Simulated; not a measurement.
**Mg3TiCu4: a first pass over candidate cells**

Level of theory: DFT PBE, scalar-relativistic, plane waves, PAW. Each cell gets a short relaxation within its symmetry: 420 eV, a coarse mesh through Γ, smearing of 0.2 eV, at most 16 steps to 0.08 eV/Å and 0.8 GPa. No spin polarisation. Energies are free energies per atom, good to about 0.1 eV/atom between metallic cells, end volumes are rough, and groups of ends are read at 0.1 Å.

The candidates are structure types from databases with the species swapped and random cells on Wyckoff sites, with guessed sizes.

| # | made from | sites | V start (Å³/atom) |
| --- | --- | --- | --- |
| 1 | random sites (R3m) | Mg 9b; Ti 3a; Cu 9b, 3a | 17.7 |
| 2 | MgMn3Te4 cell (P-4m2) | Mg 2f, 1d; Ti 1a; Cu 2g, 2g | 19.4 |
| 3 | AlNi4As3 cell (P-6m2) | Mg 1f, 2h; Ti 1e; Cu 2g, 2g | 13.0 |
| 4 | random sites (Im-3m) | Mg 6b; Ti 2a; Cu 8c | 17.5 |
| 5 | random sites (P4mm) | Mg 1a, 2c; Ti 1b; Cu 4d | 15.4 |
| 6 | random sites (P6/mmm) | Mg 2e, 1b; Ti 1a; Cu 4h | 16.6 |
| 7 | random sites (Pm-3m) | Mg 3d; Ti 1a; Cu 3c, 1b | 15.8 |
| 8 | Mg3MnO4 cell (Pm-3m) | Mg 3c; Ti 1a; Cu 3d, 1b | 11.8 |
| 9 | SrGa4Au3 cell (P4/mmm) | Mg 2h, 1a; Ti 1b; Cu 4i | 14.6 |
| 10 | random sites (P6/mmm) | Mg 2e, 1a; Ti 1b; Cu 2c, 2d | 17.4 |
| 11 | Mn3CrTe4 cell (P-3m1) | Mg 1b, 2c; Ti 1a; Cu 2d, 2d | 14.3 |
| 12 | NbCu3Te4 cell (P-43m) | Mg 3d; Ti 1a; Cu 4e | 16.1 |
| 13 | random sites (Im-3m) | Mg 6b; Ti 2a; Cu 8c | 15.6 |
| 14 | random sites (P4/mmm) | Mg 2g, 1b; Ti 1d; Cu 2e, 1c, 1a | 14.2 |
| 15 | ZnCd3S4 cell (P-43m) | Mg 3c; Ti 1a; Cu 4e | 15.3 |
| 16 | random sites (P6/mmm) | Mg 3f; Ti 1b; Cu 4h | 14.6 |
| 17 | random sites (P4/m) | Mg 1a, 1c, 1b; Ti 1d; Cu 4k | 17.6 |
| 18 | random sites (I4/mmm) | Mg 4d, 2a; Ti 2b; Cu 8j | 16.0 |
| 19 | random sites (P6/mmm) | Mg 3f; Ti 1a; Cu 3g, 1b | 14.8 |
| 20 | CrNi3Sb4 cell (P-3m1) | Mg 1a, 2c; Ti 1b; Cu 2d, 2d | 13.1 |
| 21 | random sites (Pm-3m) | Mg 3c; Ti 1b; Cu 3d, 1a | 15.3 |
| 22 | random sites (R32) | Mg 9d; Ti 3b; Cu 9d, 3a | 16.6 |
| 23 | random sites (F-43m) | Mg 4a, 4d, 4b; Ti 4c; Cu 16e | 15.9 |

**Question.** Which candidates end lowest after the short relaxation, and how do the others rank?

**Answer.** The lowest end has space group P4/mmm (No. 123) and 15.5 Å³/atom; only candidate 5 reaches it. The lowest start before relaxing, candidate 13, ends close behind. 1 other end lies within 0.1 eV/atom of it, so the top isn't resolved yet.

```tsv
#	E start (eV/atom)	E end (eV/atom)	end group	V end (Å³/atom)	finished	same end as
5	1.76	0.00	P4/mmm	15.5	yes	-
13	0.01	0.01	Im-3m	15.4	yes	-
4	0.07	0.01	Im-3m	15.4	yes	13
3	0.66	0.17	P-6m2	17.7	yes	-
1	0.93	0.22	R3m	15.9	stopped early	-
11	0.77	0.23	P-3m1	15.9	stopped early	-
20	1.14	0.25	P-3m1	16.7	stopped early	11
9	0.60	0.26	P4/mmm	16.7	stopped early	-
8	1.16	0.39	Pm-3m	17.8	yes	-
22	1.66	0.46	R32	17.8	yes	-
2	1.03	0.50	P-4m2	18.0	stopped early	-
6	1.18	0.55	P6/mmm	21.0	yes	-
19	0.69	0.58	P6/mmm	17.1	yes	-
12	1.49	0.59	P-43m	19.1	yes	-
10	1.04	0.60	P6/mmm	23.2	yes	-
16	1.58	0.64	P6/mmm	18.7	yes	-
21	0.83	0.74	Pm-3m	18.0	yes	-
7	0.80	0.74	Pm-3m	17.8	yes	21
15	1.66	0.86	P-43m	24.3	yes	-
17	2.19	1.03	P4/m	26.9	yes	-
18	2.53	1.13	I4/mmm	29.9	yes	-
14	3.34	1.19	P4/mmm	29.3	yes	-
23	3.67	1.89	F-43m	37.4	yes	-
```

Energies count from the lowest end; groups are read at 0.1 Å. Cells stopped early, at the step cap or the time limit, are upper bounds. Ends are matched loosely, so a merged end can be a slightly distorted copy, and ends listed apart can be strained forms of one structure.

A magnetic state wasn't ruled out in cells without spin, among them Im-3m, P-6m2, Pm-3m. The runs shown took about 38 CPU minutes on Arm Neoverse V1, a shared host. Some structure types and database cells were kept out of the candidates from the start, so a known form may be missing.
